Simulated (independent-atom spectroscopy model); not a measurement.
Calculated for a thin film: kinematic factor at the mean atomic weight, Rutherford cross section in the laboratory frame with L'Ecuyer screening, area = atoms × cross section. Energy loss, isotope splitting and nuclear resonances are left out, resolution is ideal, and atoms about as light as the ion give no peak. Conditions: 1.5 MeV ⁴He ions, scattering angle 150°.

**Question.** Which composition gives this spectrum?

| energy (keV) | relative intensity |
| --- | --- |
| 1210 | 16.0 |
| 1368 | 71.9 |
| 1389 | 100.0 |

In this model the signal per atom, relative to the largest, is 0.160 for the peak at 1210, 0.719 for the peak at 1368, 1.00 for the peak at 1389.

A. DyGaPt
B. Dy₄Ga₁₂Pt
C. Dy₃Ga₉Pt₂
D. Dy₆Ga₁₉Pt₃

**Answer.** A. Assignments: 1210 Ga, 1368 Dy, 1389 Pt. Intensity over signal per atom gives Ga 16.0/0.160 ≈ 100, Dy 71.9/0.719 ≈ 100, Pt 100.0/1.00 ≈ 100, in the ratio 1 : 1 : 1.
